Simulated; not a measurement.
A run. Input:

Input:
```yaml
crystal:
  lattice:
    - [4.517433106, 0.0, 0.0]
    - [0.0, 4.517433106, 0.0]
    - [0.0, 0.0, 3.0126406689]
  atoms:
    - { symbol: Mg, position: [0.0, 0.0, 0.0] }
    - { symbol: Mg, position: [0.5, 0.5, 0.5] }
    - { symbol: H, position: [0.3044223449, 0.3044223449, 0.0] }
    - { symbol: H, position: [0.1955776551, 0.8044223449, 0.5] }
    - { symbol: H, position: [0.6955776551, 0.6955776551, 0.0] }
    - { symbol: H, position: [0.8044223449, 0.1955776551, 0.5] }
kpoints:
  mp_grid: { grid: [6, 6, 9] }
  band_path:
    path:
      - [[0.0, 0.0, 0.0], [0.0, 0.5, 0.0], [0.5, 0.5, 0.0], [0.0, 0.0, 0.0], [0.0, 0.0, 0.5], [0.0, 0.5, 0.5], [0.5, 0.5, 0.5], [0.0, 0.0, 0.5]]  # Γ-X-M-Γ-Z-R-A-Z
      - [[0.0, 0.5, 0.0], [0.0, 0.5, 0.5]]  # X-R
      - [[0.5, 0.5, 0.0], [0.5, 0.5, 0.5]]  # M-A
      - [VBM, CBM]
    npoints: 12
basis: { xc_grid: 2 }
hamiltonian:
  xc: pbe
  pseudopotentials: { kind: paw }
scf:
  n_extra_bands: 12
  convergence: { dr2_threshold: 0.0000000001 }
  occupations: { method: fixed }
checkpoint: { write: static.run }
output:
  forces: true
  stress: true
  eigenvalues: true
  cutoff_correction: 700 eV
  dos:
    e_range: [-15.0, 12.0]
    de: 0.05
    nscf_kmesh: { grid: [9, 9, 14] }
    projected: { site_lists: { cell: [H, Mg] } }
```

Output (shortened):

```
Pseudopotential: Mg, paw, valence charge 10
Pseudopotential: H, paw, valence charge 1
Functional definition: PBE
Crystal: 6 atoms, lattice volume = 61.480 Å³
Basis set: ecut = 420 eV, 1187 PW (Γ), exchange–correlation on 64×64×48 points (8 copies of the dense FFT grid, shifted against one another)
Bands: 24, of which v1, the nominal top of the filled ones, is band 12 counted from 1 (11 counted from 0)
Symmetry: 16 space group operations
Space group: P42/mnm (ITA 136), of the structure as read, at distance tolerance 3.9e-5 Å
k-points: 50 of 324
SCF iter   1: F=—  HF=-3912.186443 eV  |F-HF|=—  |Δ(HF+E_count)|=         —  Δρ=4.49e-4  dr2=6.06e-5  ethr=1.77e-3  ⟨swp⟩=4.8  Hψ=4690  notcnv=0  defer=465
preconditioner: auto → none
SCF iter   2: F=—  HF=-3912.185766 eV  |F-HF|=—  |Δ(HF+E_count)|=   6.77e-4  Δρ=2.37e-4  dr2=1.29e-5  ethr=2.53e-7  ⟨swp⟩=2.8  Hψ=2366  notcnv=0  defer=499
SCF iter   3: F=—  HF=-3912.185805 eV  |F-HF|=—  |Δ(HF+E_count)|=   3.83e-5  Δρ=1.04e-4  dr2=2.30e-6  ethr=5.39e-8  ⟨swp⟩=2.0  Hψ=1394  notcnv=0  defer=404
SCF iter   4: F=—  HF=-3912.185822 eV  |F-HF|=—  |Δ(HF+E_count)|=   1.71e-5  Δρ=1.66e-5  dr2=7.33e-8  ethr=9.60e-9  ⟨swp⟩=2.0  Hψ=1400  notcnv=0  defer=325
SCF iter   5: F=—  HF=-3912.185822 eV  |F-HF|=—  |Δ(HF+E_count)|=   1.79e-7  Δρ=3.28e-6  dr2=3.00e-9  ethr=3.05e-10  ⟨swp⟩=2.0  Hψ=1500  notcnv=0  defer=325
SCF iter   6: F=—  HF=-3912.185822 eV  |F-HF|=—  |Δ(HF+E_count)|=   2.37e-9  Δρ=8.14e-7  dr2=2.13e-10  ethr=1.25e-11  ⟨swp⟩=2.0  Hψ=1500  notcnv=0  defer=325
SCF iter   7: F=-3912.185822 eV  HF=-3912.185822 eV  |F-HF|=8.19e-12  |Δ(HF+E_count)|=  1.37e-10  Δρ=1.36e-7  dr2=6.22e-12  ethr=1.00e-12  ⟨swp⟩=9.0  Hψ=5777  notcnv=0
SCF 1 converged in 7 iterations: F = -3912.185822 eV  dr2 = 6.22e-12
NSCF: frozen V_eff on 40 k-points
NSCF: frozen V_eff on 40 k-points
NSCF: frozen V_eff on 40 k-points
NSCF: frozen V_eff on 40 k-points
NSCF: frozen V_eff on 26 k-points
NSCF: frozen V_eff on 5 k-points
NSCF: frozen V_eff on 28 k-points
NSCF: frozen V_eff on 28 k-points
NSCF: frozen V_eff on 12 k-points
NSCF: frozen V_eff on 37 k-points
NSCF: frozen V_eff on 16 k-points
NSCF: frozen V_eff on 28 k-points
NSCF: frozen V_eff on 17 k-points
NSCF: frozen V_eff on 124 k-points
NSCF: frozen V_eff on 120 k-points
SCF converged after 7 iterations
Free energy (F): -3912.185822 eV
Harris-Foulkes:  -3912.185822 eV  (|F-HF|=8.19e-12)
Internal energy: -3912.185822 eV  (E = F + TS)
E sigma→0 (E₀):  -3912.185822 eV
Estimated correction to a cutoff of 700 eV: -0.007039 eV
Fermi energy:    1.799535 eV
--- Per-component energies (eV) ---
  E_band       = -752.608045
  E_kinetic    = 207.866373
  E_local      = -3452.850767  (includes V_loc(G=0)·N_el)
  E_nonlocal   = 195.977536
  E_hartree    = 1238.629115
  E_xc         = -95.042508
  E_vxc        = -122.661650  (∫ρ·V_xc dr)
  E_paw        = -586.655440  (= ΣΔE_a)
  E_vpaw       = -58.192402  (= ΣTr[D̂ρ^β])
  E_aug_tail   = -0.005281  (compensation charges beyond the density's cutoff)
  E_ewald      = -1420.104851
  E_smearing   =  0.000000  (= −TS)
  E_closure    =  0.000000  (closes the sum)
  Σ components = -3912.185822   (vs F -3912.185822, Δ=0.00e0)
  [band-id]    e_kinetic+e_local+e_nonlocal+2·e_hartree+e_vxc+e_vpaw+e_augmentation_tail = -752.607960   (vs E_band -752.608045, Δ=8.58e-5)
--- Forces (eV/Å), atoms counted from 1 ---
  atom   1  Mg     0.00000000     0.00000000     0.00000000
  atom   2  Mg     0.00000000     0.00000000     0.00000000
  atom   3  H     -0.00042441    -0.00042441     0.00000000
  atom   4  H      0.00042441    -0.00042441     0.00000000
  atom   5  H      0.00042441     0.00042441     0.00000000
  atom   6  H     -0.00042441     0.00042441     0.00000000
  max |Σ_I F_I| component: 1.63e-19 eV/Å
--- Stress (GPa, compression-positive) ---
       -0.004029       0.000000       0.000000
        0.000000      -0.004029       0.000000
        0.000000       0.000000       0.010782
  P = ⅓ Tr σ = 0.0009 GPa (0.009 kbar)
--- Band table (eV; the first three rows and the last of 50) ---
  k-point 0: bands = ["-71.7857", "-71.7848", "-38.5532", "-38.5532", "-38.5338", "-38.5338", "-38.5147", "-38.5122", "-4.6129", "0.3572", "0.3572", "1.3606", "6.5397", "6.8168", "10.9439", "10.9439", "12.7678", "13.1113", "14.0304", "16.8630", "16.8630", …
  k-point 1: bands = ["-71.7854", "-71.7846", "-38.5527", "-38.5527", "-38.5336", "-38.5336", "-38.5186", "-38.5163", "-4.4271", "0.4800", "0.4800", "1.3666", "6.7434", "6.8949", "10.9258", "11.0541", "11.0541", "12.6080", "14.6128", "14.6128", "16.8316", …
  k-point 2: bands = ["-71.7846", "-71.7839", "-38.5512", "-38.5512", "-38.5330", "-38.5330", "-38.5285", "-38.5266", "-3.8777", "0.8229", "0.8229", "1.2364", "6.9510", "7.3542", "9.4744", "11.0278", "11.0278", "11.8331", "12.6975", "12.6975", "15.4635", …
  k-point 49: bands = ["-71.7830", "-71.7830", "-38.5485", "-38.5485", "-38.5464", "-38.5464", "-38.5321", "-38.5321", "-0.1527", "-0.1527", "0.7831", "0.7831", "5.8303", "5.8303", "6.1672", "6.1672", "14.6983", "14.6983", "15.8444", "15.8444", "18.0291", …
```

Cost: roughly 40 core-seconds on shared cores.

Space group P4_2/mnm (rutile). The PBE relaxation kept the symmetry of its start; phonons on a q-mesh show no instability.

Potentials: the later of the program's two PAW sets.

The program is a plane-wave DFT code.
